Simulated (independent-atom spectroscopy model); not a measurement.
## X-ray reflectivity of AlAs / SiC

Simulated: specular X-ray reflectivity by Parratt recursion with Névot-Croce roughness and Henke factors; no beam divergence or background; θ is the grazing angle of incidence, not 2θ. Photon energy 8047.8 eV; layers from the top.

| layer | density (g/cm³) | thickness (nm) | roughness of its top (nm) |
| --- | --- | --- | --- |
| AlAs | 3.3 | 4.39 | 0.95 |
| SiC | 3.21 | substrate | 0.48 |

(θ (°), log₁₀ R): (0.100, -0.01), (0.150, -0.02), (0.200, -0.03), (0.250, -0.06), (0.300, -1.05), (0.350, -1.59), (0.400, -1.99), (0.450, -2.32), (0.500, -2.60), (0.550, -2.84), (0.600, -3.04), (0.650, -3.22), (0.700, -3.37), (0.750, -3.51), (0.800, -3.64), (0.850, -3.77), (0.900, -3.91), (0.950, -4.05), (1.000, -4.20), (1.050, -4.36), (1.100, -4.53), (1.150, -4.72), (1.200, -4.92), (1.250, -5.15), (1.300, -5.40), (1.350, -5.68), (1.400, -6.00), (1.450, -6.34), (1.500, -6.67), (1.550, -6.88), (1.600, -6.90), (1.650, -6.84), (1.700, -6.79), (1.750, -6.77), (1.800, -6.79), (1.850, -6.84), (1.900, -6.92), (1.950, -7.02), (2.000, -7.13), (2.050, -7.27), (2.100, -7.42), (2.150, -7.58), (2.200, -7.75), (2.250, -7.93), (2.300, -8.09), (2.350, -8.24), (2.400, -8.36), (2.450, -8.45), (2.500, -8.52), (2.550, -8.58), (2.600, -8.64), (2.650, -8.70), (2.700, -8.76), (2.750, -8.83), (2.800, -8.91), (2.850, -8.99)

The reflectivity stays below one half from 0.3° on. Away from its ends the grid shows 1 minimum deeper than 0.02 in log₁₀ R, and log₁₀ R is -9.0 at 2.85°.
